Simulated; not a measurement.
TeO2:
```xyz
12
Lattice="4.4334 0.0000 0.0000 0.0000 4.8828 0.0000 0.0000 0.0000 8.7839" Properties=species:S:1:pos:R:3 pbc="T T T"
Te     1.6911     0.1571     5.2923
Te     0.5256     4.7258     0.9003
Te     3.9077     2.2844     3.4916
Te     2.7423     2.5985     7.8835
O      3.4341     0.6976     4.7407
O      3.2160     4.1853     0.3488
O      1.2174     1.7439     4.0432
O      0.9993     3.1390     8.4351
O      0.7582     3.6794     2.4193
O      1.4585     1.2034     6.8113
O      2.9749     3.6449     6.3645
O      3.6752     1.2380     1.9726
```

Relaxed with r²SCAN. Special points in fractions of this cell's reciprocal vectors: Γ (0.000, 0.000, 0.000); X (0.500, 0.000, 0.000); S (0.500, 0.500, 0.000); Y (0.000, 0.500, 0.000); Z (0.000, 0.000, 0.500); U (0.500, 0.000, 0.500); R (0.500, 0.500, 0.500); T (0.000, 0.500, 0.500).

Problem. List the band energies nearest the valence-band maximum at these points for r²SCAN with spin–orbit coupling in a plane-wave PAW code.

Solution. In eV from the valence-band maximum; about four levels below and three above (degenerate sets whole), none deeper than 8.9 eV; points with the same levels are listed once.

| k | below | above |
|---|---|---|
| Γ | -0.47 -0.47 -0.01 -0.01 | 4.13 4.13 4.54 4.54 |
| X | -0.37 -0.37 -0.36 -0.36 | 3.89 3.89 4.05 4.05 |
| S | -0.57 -0.57 -0.57 -0.57 | 3.85 3.85 3.85 3.85 |
| Y | -0.40 -0.40 -0.40 -0.40 | 3.98 3.98 4.35 4.35 |
| Z | -0.19 -0.19 -0.18 -0.18 | 3.77 3.77 3.80 3.80 |
| U | -0.43 -0.43 -0.43 -0.43 | 4.12 4.12 4.12 4.12 |
| R | -0.59 -0.59 -0.58 -0.58 -0.58 -0.58 | 4.02 4.02 4.12 4.12 |
| T | -0.53 -0.53 -0.53 -0.53 | 4.25 4.25 4.25 4.25 |

Space group P2_12_12_1. The workflow started from a Materials Project entry (that database holds measured and hypothetical structures alike); the Crystallography Open Database files this formula in space group No. 19, but the cells were not matched. Its standing as an ambient phase is unchecked. The cell was relaxed with r²SCAN under the symmetry of its start; whether a distortion lowers the energy is not shown.

Potentials: the later of the program's two PAW sets.
